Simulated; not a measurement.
Name crystals whose computed values (PBEsol (plane waves, PAW)) fall in these windows: Θ_D (K) 960 to 1400; G_Hill (GPa) 130 to 170.



```
crystal                                                  Θ_D (K)  G_Hill (GPa)
-------------------------------------------------------  -------  ------------
Be12Mo, I4/mmm (Mo on 2a, Be on 8f, Be on 8i, Be on 8j)     1140           157
Si3N4, I-43d (N on 16c, Si on 12b)                          1010           146
```
Others may fit too.

Typed or built starts, not in the databases checked: Be12Mo, I4/mmm (Mo on 2a, Be on 8f, Be on 8i, Be on 8j). Not the usual ambient phase: Si3N4, I-43d (N on 16c, Si on 12b). All cells were relaxed under the symmetry of their starts (and spin orders); stability against distortions was not tested throughout. Rows with no word on spin ran without spin polarisation. Spin–orbit coupling is left out wherever it is not named.

Potentials: the earlier of the program's two PAW sets. The files were generated under PBE; for other functionals the program regenerates the frozen cores, and for LDA and PBEsol the local potential too.
